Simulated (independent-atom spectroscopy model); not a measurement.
Microprobe k-ratios of YbCdNi₄

Material: YbCdNi₄, density 10.492 g/cm³ (from a DFT-relaxed cell). Simulated microprobe data: single-scattering Monte Carlo (8000 tracks, Dirac elastic cross sections, Joy-Luo stopping), k-ratios against notional pure-element standards, absorption on the way out, no fluorescence or Coster-Kronig feeding. H to Be give no line.

Beam 20 keV at normal incidence, take-off angle 40°.

```
 line  mass share (%)  k-ratio  k / mass fraction  escaping fraction  mean depth (nm)
Yb Lα            33.3    0.292               0.88               0.95              200
Cd Lα            21.6    0.180               0.83               0.72              250
Ni Kα            45.1    0.483               1.07               0.95              210
```

Run: 0.73 s of CPU time on 1 thread of Intel(R) Xeon(R) Processor @ 2.60GHz (shared host), peak memory 0.87 GiB. The time includes the standards where they had not yet been cached.
